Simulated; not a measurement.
Values for one crystal, relaxed and computed with PBEsol in a plane-wave PAW code; other levels are named.

- Volume per atom: 8.29 Å³
- Band gap: 3.29 eV (indirect)
- Elastic constants (relaxed ions, GPa): C11 = 535, C12 = 194, C44 = 332
- Pressure derivative B′: 4.1
- Debye temperature from the elastic constants: 1290 K
- HSE06 gap on the PBEsol cell: 4.73 eV
- Electronic dielectric constant ε∞ (DFPT): 5.31

### Question
Pick the material that matches.
A) Si3N4, Fd-3m (Si on 16c, Si on 8b, N on 32e)
B) SiO2, Pbcn (Si on 4c, O on 8d)
C) SiGe, wurtzite
D) SnS2, Fd-3m (Sn on 16c, S on 32e)

### Answer
A, Si3N4, Fd-3m (Si on 16c, Si on 8b, N on 32e)

Symmetry was held in the PBEsol relaxation; of distortions, only those at the zone centre were tested.

Potentials: the later of the program's two PAW sets.
